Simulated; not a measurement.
Question: Net moment from PBE minus that from PBEsol (μB/atom), each on its own relaxed cell (plane waves, PAW; no spin–orbit coupling, no Hubbard U), over 12 phases of the class «magnetic crystals»: what sign and size do you expect?

Answer: Mean 0.04 μB/atom, median 0.04 μB/atom, mean absolute 0.04 μB/atom; eight in ten lie between 0.00 and 0.09 μB/atom, and 100 % are above zero.

Some cases that may be named, with their rank among the 12 from the lowest: VO2, rutile 0.00 μB/atom (rank 1); V2O3, corundum 0.01 μB/atom (rank 3); FePt, L1₀ or tetragonal B2 0.04 μB/atom (rank 6); Co2Si, Pnma (Co on 4c, Co on 4c, Si on 4c) 0.04 μB/atom (rank 7); Ru, body-centred tetragonal 0.09 μB/atom (rank 11); V, diamond 0.09 μB/atom (rank 12).

The phases are those computed here (of each formula those with measured values and the lowest at some level), not a balanced benchmark, and neither functional is the truth. Pairs that end in unlike spin orders or unlike minima (c/a over 6 % apart, 30 % for weakly bound crystals), magnets with 4f shells, solids of gases and phases set aside for tests are left out.

12 of the phases carry moments, in the orders computed and without U.

Spin orders computed, not proven ground states: VO2, rutile with PBE ferromagnetic; VO2, rutile with PBEsol ferromagnetic; V2O3, corundum with PBE ferromagnetic; V2O3, corundum with PBEsol ferromagnetic; FePt, L1₀ or tetragonal B2 with PBE ferromagnetic; FePt, L1₀ or tetragonal B2 with PBEsol ferromagnetic; Co2Si, Pnma (Co on 4c, Co on 4c, Si on 4c) with PBE ferromagnetic; Co2Si, Pnma (Co on 4c, Co on 4c, Si on 4c) with PBEsol ferromagnetic; Ru, body-centred tetragonal with PBE ferromagnetic; Ru, body-centred tetragonal with PBEsol ferromagnetic; V, diamond with PBE ferromagnetic; V, diamond with PBEsol ferromagnetic. Typed or built starts, not in the databases checked: Ru, body-centred tetragonal; V, diamond. Not the usual ambient phase: VO2, rutile; Ru, body-centred tetragonal; V, diamond. All cells were relaxed under the symmetry of their starts (and spin orders); stability against distortions was not tested throughout. No Hubbard U is applied. Spin–orbit coupling is left out wherever it is not named.

Potentials: the earlier of the program's two PAW sets. The files were generated under PBE; for other functionals the program regenerates the frozen cores, and for LDA and PBEsol the local potential too.

The program is a plane-wave DFT code.
